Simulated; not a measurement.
Here is the system:

CsCl:
```
CsCl
1.0
    0.00000     3.36829     3.36829
    3.36829     0.00000     3.36829
    3.36829     3.36829     0.00000
Cs Cl
1 1
Direct
  0.00000   0.00000   0.00000
  0.50000   0.50000   0.50000
```

This is the LDA-relaxed structure.

**Question.** All from plane-wave PAW LDA, unless another level is named. Estimate the hole effective mass.

**Answer.** 0.56, 8.1, 8.1 mₑ (principal values).

**Question.** Predict the smallest direct gap on the standard path.

**Answer.** 4.88 eV.

**Question.** What about the electron effective mass?

**Answer.** 0.38 mₑ (isotropic).

**Question.** Give the formation energy from the elements (no fitted shifts).

**Answer.** -2.00 eV/atom.

**Question.** Predict the band gap.

**Answer.** 4.73 eV (indirect).

**Question.** What about the valence-band maximum?

**Answer.** at X.

Space group Fm-3m (rock salt). The first step of the workflow began from a Materials Project structure, measured or hypothetical; the Crystallography Open Database files this formula in space group No. 225, but the cells were not matched. It is not the phase usual at ambient conditions (space group No. 221). Symmetry was held in the LDA relaxation; its stability against distortions is not shown here. The references are the lowest solids computed at this level, not always the standard phases (solids in place of the gases). Spin–orbit coupling is left out wherever it is not named.

Potentials: the earlier of the program's two PAW sets. The files were generated under PBE; for other functionals the program regenerates the frozen cores, and for LDA and PBEsol the local potential too.
